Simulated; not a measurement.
WO₃:
```
WO3
1.0
    3.82611     0.00000     0.00000
    0.00000     3.82611     0.00000
    0.00000     0.00000     3.82611
W O
1 3
Direct
  0.00000   0.00000   0.00000
  0.00000   0.00000   0.50000
  0.50000   0.00000   0.00000
  0.00000   0.50000   0.00000
```

Relaxed with PBE.

### Question
Give the optical modes at the zone centre with their infrared and Raman activity from DFPT, plane-wave PAW PBE.

### Answer
Transverse frequencies, without the LO–TO term; a row sums one degenerate level.

| ω (cm⁻¹) | degeneracy | IR ((D/Å)²/amu) | Raman (Å⁴/amu) | activity | symmetry |
|---|---|---|---|---|---|
| 304i | 3 | 371.53 | 0 | IR | T1u |
| 230 | 3 | 0.00 | 0 | silent | T2u |
| 552 | 3 | 133.13 | 0 | IR | T1u |

### Question
How high does the top mode go among those that the LO–TO term moves?

### Answer
875 cm⁻¹ for q along x.

Space group Pm-3m (ReO3 type). The first step of the workflow began from a Materials Project structure, measured or hypothetical; the Crystallography Open Database copy checked does not list it. COD files the formula under space group No. 2, 14, 62, 129, 130, 191, so this cell is another polymorph or a model. Its standing as an ambient phase is unchecked. Symmetry was held in the PBE relaxation. At this level the phase is dynamically unstable (imaginary phonons). The run is not spin-polarised. No Hubbard U is applied. Spin–orbit coupling is left out wherever it is not named.

Potentials: the later of the program's two PAW sets.
